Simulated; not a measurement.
Relaxed-ion elastic tensor of ZrB$_{2}$ in space group P6/mmm (No. 191; Zr on 1a, B on 2d) in GPa (Voigt order), the unnamed program at the PBEsol level (PAW); density 6.20 g/cm³, 10.08 Å³ per atom.

```
 587  56.1   129   0.0   0.0   0.0
56.1   587   129   0.0   0.0   0.0
 129   129   454   0.0   0.0   0.0
 0.0   0.0   0.0   266   0.0   0.0
 0.0   0.0   0.0   0.0   266   0.0
 0.0   0.0   0.0   0.0   0.0   266
```

Task: Is the crystal mechanically stable?

Result: Yes: the smallest eigenvalue of C is 266 GPa.

Task: Work out the Voigt, Reuss and Hill averages.

Result: K_V = 251, K_R = 250, K_H = 250; G_V = 247, G_R = 240, G_H = 244 GPa.

Task: Give Young's modulus, Poisson's ratio, Pugh's ratio and the universal anisotropy index.

Result: E = 9KG/(3K + G) = 552 GPa; ν = 0.13; K/G = 1.03 (brittle by the Pugh limit of 1.75); A_U = 5G_V/G_R + K_V/K_R − 6 = 0.16.

Task: Estimate the sound speeds and the Debye temperature.

Result: v_l = √((K + 4G/3)/ρ) = 9630 m/s, v_t = √(G/ρ) = 6270 m/s, mean 6870 m/s; Θ = (h/k)(3n/4πV)^(1/3) v_m = 947 K.

Task: Solve the Christoffel equation for the three sound speeds along x, y, z.

Result: Eigenvalues of C_ijkl n_j n_l equal ρv². In km/s, slowest first: x 6.55, 6.55, 9.73; y 6.55, 6.55, 9.73; z 6.55, 6.55, 8.56.

Task: How much does each axis shrink under pressure?

Result: Linear compressibilities β_i = Σ_j S_ij (j = 1 to 3): x 1.3, y 1.3, z 1.5 per TPa.

Symmetry was held in the PBEsol relaxation. No spin polarisation was allowed. As this level gives no gap, shear constants depend on the k-mesh and smearing (Fermi–Dirac, 0.1 eV here).

Potentials: the earlier of the program's two PAW sets. The files were generated under PBE; for other functionals the program regenerates the frozen cores, and for LDA and PBEsol the local potential too.
